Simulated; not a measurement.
A starting guess for Cs:

```
CELL_PARAMETERS angstrom
     -3.02500     3.02500     3.02500
      3.02500    -3.02500     3.02500
      3.02500     3.02500    -3.02500
ATOMIC_POSITIONS crystal
  Cs 0.00000 0.00000 0.00000
```

**Question.** What pressure does LDA in a plane-wave PAW code find here?

**Answer.** -0.3 GPa.

**Question.** Cell and atoms are relaxed under the start's symmetry. What changes?

**Answer.** The volume shrinks by 13.5 % and the energy changes by -15 meV/atom; space group Im-3m. Structure at the end of this first relaxation, on a coarse k-mesh:
```
CELL_PARAMETERS angstrom
     -2.88173     2.88173     2.88173
      2.88173    -2.88173     2.88173
      2.88173     2.88173    -2.88173
ATOMIC_POSITIONS crystal
  Cs 0.00000 0.00000 0.00000
```

The cell was relaxed with LDA under the symmetry of its start. Scalar-relativistic: spin–orbit coupling is off unless named, which matters more the heavier the elements.

Potentials: the later of the program's two PAW sets.
